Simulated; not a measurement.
## Energy ranking of LiNbO structures

Theory: DFT PBE, scalar-relativistic, plane waves, PAW. Settings: cutoff 420 eV, Γ-centred meshes spaced at most about 0.3 Å⁻¹, and about 0.25 Å⁻¹ or finer for metals (2π included), Gaussian smearing. No spin polarisation.

Energies over the elements count from the elements' standard structures at the same level (O₂ as a molecule), with no fitted energy shifts.

Temperature and zero-point effects are left out. The comparison covers the computed candidates alone. A magnetic state wasn't ruled out in cells without spin, among them P4/mmm at 11.6 Å³/atom, P-6m2 at 17.3 Å³/atom, P6_3/mmc, P-6m2 at 11.0 Å³/atom, P4/mmm at 19.3 Å³/atom.

Invented guesses were relaxed alike, and ends that match in structure were merged. ΔE counts from the first row. Coordination counts O atoms around Li and Nb (those within 1.25 times the shortest such distance or 1.15 times the sum of covalent radii, 1.27 where that leaves under three; the shortest distance is added where it exceeds 1.18 times the sum of covalent radii). The ends were matched against large subsets of the Crystallography Open Database and the Materials Project, so a missing match doesn't prove that a structure is unreported.

```
#                             reached from  type and space group  atoms  Å³/atom           coordination  ΔE (meV/atom)  gap on mesh (eV)  in databases
1  LaOF type (P4/nmm), changed on relaxing      P4/mmm (No. 123)      3     11.6             Li 4, Nb 2              0              0.00      no match
2                      CaGaSi type (P-6m2)       P-6m2 (No. 187)      3     17.3  Li 6 from 3.2 Å, Nb 3            585              0.00      no match
3                   LaCuSn type (P6_3/mmc)    P6_3/mmc (No. 194)      6     17.7  Li 6 from 3.3 Å, Nb 3            597              0.00      no match
4                      NdCuGe type (P-6m2)       P-6m2 (No. 187)      3     11.0  Li 3, Nb 6 from 2.7 Å            817              0.00      no match
5                      LiHPd type (P4/mmm)      P4/mmm (No. 123)      3     19.3  Li 8 from 3.4 Å, Nb 2            968              0.00      no match
```

The lowest: Space group P4/mmm (No. 123), tetragonal, a = 2.916 Å, c = 4.098 Å. Around Li lie 4 O at 2.06 Å, 8 Nb at 2.91 Å and 4 Li at 2.92 Å; Nb is surrounded by 2 O at 2.05 Å, 8 Li at 2.91 Å and 4 Nb at 2.92 Å; O is surrounded by 2 Nb at 2.05 Å and 4 Li at 2.06 Å. Its energy over the elements is −1.37 eV/atom. It lies below the elements, which doesn't yet make it stable against other compounds or structures. An observed structure of this formula, if there is one, may be missing.

```
Li Nb O
1.0
     2.91622    0.00000    0.00000
     0.00000    2.91622    0.00000
     0.00000    0.00000    4.09789
Li Nb O
1 1 1
Direct
  0.50000 0.50000 0.50000
  0.00000 0.00000 0.00000
  0.00000 0.00000 0.50000
```

The second: Space group P-6m2 (No. 187), hexagonal, a = 3.426 Å, c = 5.101 Å. Li has 6 Nb at 3.23 Å, 6 O at 3.23 Å and 6 Li at 3.43 Å; around Nb lie 3 O at 1.98 Å, 6 Li at 3.23 Å and 6 Nb at 3.43 Å; around O lie 3 Nb at 1.98 Å and 6 Li at 3.23 Å. Counting O atoms around Li and Nb, the first has Li 4, Nb 2 and the second has Li 6 from 3.2 Å, Nb 3. Cells relaxed within their symmetry can be saddle points. Some candidate types were left out of the draw beforehand, so a known form may be missing.
